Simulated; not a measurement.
MgTi₃N (anti-perovskite, Pm-3m), DFT-PBE with PAW potentials, all energies at zero smearing, with the estimated change up to a 700 eV cutoff added, with one set of potentials and settings (totals compare only within such a set). Cell of 5 atoms (1 Mg, 3 Ti, 1 N): -9810.391 eV.

```json
[
 {"element": "Mg", "reference phase": "P6_3/mmc, 2 atoms in the cell", "E (eV/atom)": "-1923.8027"},
 {"element": "Ti", "reference phase": "P6/mmm, 3 atoms in the cell", "E (eV/atom)": "-2499.6763"},
 {"element": "N", "reference phase": "Pa-3, 8 atoms in the cell", "E (eV/atom)": "-384.0342"}
]
```

Formation energy per atom, worked out: (-9810.391 − 1×(-1923.8027) − 3×(-2499.6763) − 1×(-384.0342))/5 = -0.705 eV/atom (-68 kJ per mol of atoms), at 0 K, without zero-point energy or fitted corrections.

The start of the workflow was typed in or built on a structure type; neither database checked (COD, Materials Project) lists it. Whether it is the stable phase at ambient conditions was not checked. The cell was relaxed with PBE under the symmetry of its start; its stability against distortions is not shown here. The workflow began spin-polarised and lost its moments. The references are the lowest solids computed at this level, not always the standard phases (solids in place of the gases).

Potentials: the earlier of the program's two PAW sets.
